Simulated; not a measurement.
Na₂WO₄:
```xyz
14
Lattice="0.0000 4.4658 4.4658 4.4658 0.0000 4.4658 4.4658 4.4658 0.0000" Properties=species:S:1:pos:R:3 pbc="T T T"
Na     1.1164     3.3493     3.3493
Na     3.3493     3.3493     1.1164
Na     3.3493     1.1164     3.3493
Na     1.1164     1.1164     1.1164
W      6.6987     6.6987     6.6987
W      4.4658     4.4658     4.4658
O      7.7251     5.6722     5.6722
O      5.4922     5.4922     3.4393
O      5.6722     7.7251     5.6722
O      3.4393     3.4393     3.4393
O      7.7251     7.7251     7.7251
O      5.4922     3.4393     5.4922
O      5.6722     5.6722     7.7251
O      3.4393     5.4922     5.4922
```

Cartesian axes are those of the cell as given.

Task: Give the high-frequency dielectric tensor and the Born effective charge tensors of the independent atoms from DFPT, LDA (plane waves, PAW).

Result: 
ε∞:
```
2.95  0.00  0.00
0.00  2.95  0.00
0.00  0.00  2.95
```
Z* of atom 1 (Na), rows: field, columns: displacement, in e:
```
 1.23   0.22   0.22
 0.22   1.23  -0.22
 0.22  -0.22   1.23
```
Z* of atom 5 (W), rows: field, columns: displacement, in e:
```
3.25  0.00  0.00
0.00  3.25  0.00
0.00  0.00  3.25
```
Z* of atom 7 (O), rows: field, columns: displacement, in e:
```
-1.43   0.54   0.54
 0.54  -1.43  -0.54
 0.54  -0.54  -1.43
```

Space group Fd-3m (spinel). The workflow started from a Materials Project entry (that database holds measured and hypothetical structures alike); the Crystallography Open Database files this formula in space group No. 227, but the cells were not matched. Its standing as an ambient phase is unchecked. The cell was relaxed with LDA under the symmetry of its start; of distortions, only those at the zone centre were tested. The run is not spin-polarised. No Hubbard U is applied. Scalar-relativistic: spin–orbit coupling is off unless named, which matters more the heavier the elements.

Potentials: the later of the program's two PAW sets.
